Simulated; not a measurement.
C in space group P6_3/mmc (No. 194; C on 6h) under volume change, the unnamed program at the PBEsol level (PAW), shape and atoms relaxed at each volume.

```csv
V (Å³/atom),E − E(relaxed) (meV/atom),P (GPa),gap on the k-mesh (eV)
6.512,(withheld),(withheld),(withheld)
6.726,(withheld),(withheld),(withheld)
6.941,6.9,10.50,2.27
7.156,0.0,0.00,2.25
7.370,6.3,-9.14,2.22
7.585,24.0,-17.12,2.21
7.800,51.6,-24.05,2.19
```

**Question.** What belongs in the gaps?

**Answer.** 
- 6.726, E − E(relaxed) (meV/atom): 28.8
- 6.726, P (GPa): 22.53
- 6.726, gap on the k-mesh (eV): 2.25
- 6.512, E − E(relaxed) (meV/atom): 68.0
- 6.512, P (GPa): 36.34
- 6.512, gap on the k-mesh (eV): 2.13

**Question.** What does a third-order Birch–Murnaghan fit give for V₀, B₀ and B′?

**Answer.** V₀ = 7.16 Å³/atom, B₀ = 326 GPa, B′ = 3.6.

The start of the workflow was typed in or built on a structure type. Its sites differ from those of the usual phase in this space group: another stacking or structure type. The PBEsol relaxation kept the symmetry of its start; whether a distortion lowers the energy is not shown.

Potentials: the later of the program's two PAW sets.
